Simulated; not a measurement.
**WCl and its competing phases**

All numbers below come from DFT PBE, scalar-relativistic, plane waves, PAW. Settings: cutoff 420 eV, Γ-centred meshes spaced at most about 0.3 Å⁻¹, and about 0.25 Å⁻¹ or finer for metals (2π included), Gaussian smearing. No spin polarisation.

The zero of energy is the elements' standard structures at the same level (Cl₂ as a molecule); no fitted shifts are applied.

These are static total energies at zero pressure. Weakly bound directions are ill-defined at this level, which has no dispersion term (WCl2 Cmce). Spin–orbit coupling, which can matter for W, is left out.

The competitors are the elements and 4 reference phases of this chemical system (from databases or known types: WCl2, WCl4, WCl5, WCl6), relaxed at the same level; other known phases may be missing.

The candidate was reached from: AuCl type. The sheet is periodic along a and b; c holds vacuum.

```yaml
crystal:
  periodic: [true, true, false]
  lattice:
    - [3.64986, 0.04312, 0.00000]
    - [0.04312, 3.64986, 0.00000]
    - [0.00000, 0.00000, 31.68689]
  atoms:
    - { symbol: W, position: [0.00000, 0.00000, 0.28403] }
    - { symbol: W, position: [0.50000, 0.50000, 0.28403] }
    - { symbol: Cl, position: [0.75000, 0.25000, 0.35115] }
    - { symbol: Cl, position: [0.25000, 0.75000, 0.21691] }
```

**Question.** Where does it stand against these competitors?

**Answer.** Not stable. Its formation energy is 0.378 eV/atom. The lowest competing mixture at this composition is this:

```tsv
phase	space group	source	share of atoms	ΔE_f (eV/atom)
W	-	element	0.2500	0.000
WCl2	Cmce (No. 64)	Materials Project	0.7500	-0.778
```

The mixture lies at -0.584 eV/atom, and the candidate lies 0.96 eV/atom above it. The rivals are bulk phases, so the margin includes the cost of making a free sheet.
